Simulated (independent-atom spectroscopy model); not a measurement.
X-ray reflectivity of Pd / La / MgO

Calculated: specular X-ray reflectivity by Parratt recursion with Névot-Croce roughness and Henke factors; no beam divergence or background; θ is the grazing angle of incidence, not 2θ. Photon energy 6930.3 eV; layers from the top.

| layer | density (g/cm³) | thickness (nm) | roughness of its top (nm) |
| --- | --- | --- | --- |
| Pd | 10.57 | 18.9 | 0.3 |
| La | 5.83 | 45.7 | 0.6 |
| MgO | 3.58 | substrate | 0.93 |

```csv
θ (°),log₁₀ R
0.07,-0.01
0.09,-0.02
0.11,-0.02
0.13,-0.03
0.15,-0.03
0.17,-0.03
0.19,-0.04
0.21,-0.04
0.23,-0.05
0.25,-0.05
0.27,-0.06
0.29,-0.07
0.31,-0.07
0.33,-0.08
0.35,-0.09
0.37,-0.10
0.39,-0.11
0.41,-0.13
0.43,-0.15
0.45,-0.18
0.47,-0.21
0.49,-0.27
0.51,-0.36
0.53,-0.51
0.55,-0.75
0.57,-1.01
0.59,-1.10
0.61,-1.05
0.63,-1.04
0.65,-1.08
0.67,-1.19
0.69,-1.38
0.71,-1.61
0.73,-1.82
0.75,-1.94
0.77,-1.86
0.79,-1.73
0.81,-1.68
0.83,-1.68
0.85,-1.70
0.87,-1.78
0.89,-1.94
0.91,-2.14
0.93,-2.32
0.95,-2.49
0.97,-2.55
0.99,-2.41
1.01,-2.29
1.03,-2.24
1.05,-2.20
1.07,-2.19
1.09,-2.24
1.11,-2.36
1.13,-2.50
1.15,-2.64
1.17,-2.83
1.19,-3.00
1.21,-2.97
1.23,-2.85
1.25,-2.77
```

The reflectivity stays below one half from 0.51° on. Away from its ends the grid shows 4 minima deeper than 0.02 in log₁₀ R, and log₁₀ R is -2.8 at 1.25°. Above the critical angle this step would barely resolve the fastest fringes.
